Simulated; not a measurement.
A structure of GaN relaxed with PBEsol (plane waves to 420 eV, PAW, scalar-relativistic); single points at other levels follow on the same geometry (PAW; HSE06 at 420 eV on a 8×8×8 k-mesh; no spin-orbit coupling). Space group Fm-3m (No. 225).

```cif
data_GaN
_chemical_formula_sum 'Ga1 N1'
_space_group_name_H-M_alt 'P 1'
_space_group_IT_number 1
_cell_length_a 2.98397
_cell_length_b 2.98397
_cell_length_c 2.98397
_cell_angle_alpha 60.000
_cell_angle_beta 60.000
_cell_angle_gamma 60.000
loop_
_space_group_symop_operation_xyz
  'x, y, z'
loop_
_atom_site_label
_atom_site_type_symbol
_atom_site_fract_x
_atom_site_fract_y
_atom_site_fract_z
_atom_site_occupancy
Ga1 Ga 0.00000 0.00000 0.00000 1
N1 N 0.50000 0.50000 0.50000 1
```

```json
[
 {"level": "PBEsol", "gap (eV)": "0.54", "kind": "indirect", "conduction minimum": "X"},
 {"level": "HSE06", "gap (eV)": "1.89", "kind": "–", "conduction minimum": "k = (0, -0.5, -0.5)"}
]
```

HSE06 gaps come from a coarse mesh plus a few chosen points, so they may be too large. No spin polarisation in the result.

The run could not lose the symmetry of its start.

It was reached from a disturbed copy of a P4/nmm (No. 129) cell, against which it lies -0.51 eV/atom.

The relaxed structure has the type that GaN is known to take under pressure; here it was relaxed at zero pressure, from a generated start.
